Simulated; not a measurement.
The relaxed structure here is a generated cell of Ag: the first start was made by a random draw of sites in a space group, and the end was not matched to a known phase here, so it may be hypothetical. Known forms of Ag include space group No. 225.

One stationary structure of Ag. The numbers are results of PBEsol (plane waves to 420 eV, PAW, scalar-relativistic), not measurements.

```
CELL_PARAMETERS angstrom
      0.00000     2.40379     5.13972
      1.41995     0.00000     5.13972
      1.41995     2.40379     0.00000
ATOMIC_POSITIONS crystal
  Ag 0.63185 0.63185 0.36815
  Ag 0.36815 0.36815 0.63185
```

Question: Determine the symmetry and give the standard cell with its independent sites.

Answer: Space group Fmmm (No. 69); a = 2.840 Å, b = 4.808 Å, c = 10.279 Å, α = β = γ = 90.00°

| atom | site | symmetry | x | y | z |
|---|---|---|---|---|---|
| Ag | 8i | mm2 | 0.0000 | 0.0000 | 0.3681 |

Question: Give the shortest distances between elements (the closest pairs, up to four, under 3.6 Å).

Answer: Ag–Ag 2.71 Å.

- Volume per atom = 17.54 Å³
- Band gap = no gap (metallic)
- Density of states at the Fermi level = about 0.23 states/eV/atom (0.05 eV Fermi–Dirac broadening, 19×19×19 k-mesh)

No spin polarisation in the result.

The run could not lose the symmetry of its start, so the end can be a saddle point.
